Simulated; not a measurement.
ZnInNO:
Space group P3m1 (No. 156); a = b = 3.4393 Å, c = 5.3980 Å, α = β = 90.00°, γ = 120.00°

| atom | site | symmetry | x | y | z |
|---|---|---|---|---|---|
| In | 1b | 3m. | 0.3333 | 0.6667 | 0.5102 |
| Zn | 1c | 3m. | 0.6667 | 0.3333 | 0.9967 |
| O | 1b | 3m. | 0.3333 | 0.6667 | 0.1110 |
| N | 1c | 3m. | 0.6667 | 0.3333 | 0.6320 |

Relaxed at zero pressure with PBEsol in a plane-wave PAW code.

**Question.** The volume is lowered by 6 % and shape and atoms relax at that volume. What pressure results, and how do the axes share the change?

**Answer.** 9.4 GPa; a -1.8 %, b -1.8 %, c -2.6 %; the energy rises by 23 meV/atom.

**Question.** Give the new structure.

**Answer.** 
Space group P3m1 (No. 156); a = 3.378 Å, b = 3.378 Å, c = 5.260 Å, α = 90.00°, β = 90.00°, γ = 120.00°

```csv
atom,site,symmetry,x,y,z
In,1b,3m.,0.3333,0.6667,0.5103
Zn,1c,3m.,0.6667,0.3333,0.0003
O,1b,3m.,0.3333,0.6667,0.1072
N,1c,3m.,0.6667,0.3333,0.6322
```

The phase is kept; no other phase was compared at this pressure.

The start of the workflow was typed in or built on a structure type; neither database checked (COD, Materials Project) lists it. Its standing as an ambient phase is unchecked. Symmetry was held in the PBEsol relaxation; its stability against distortions is not shown here.

Potentials: the earlier of the program's two PAW sets. The files were generated under PBE; for other functionals the program regenerates the frozen cores, and for LDA and PBEsol the local potential too.
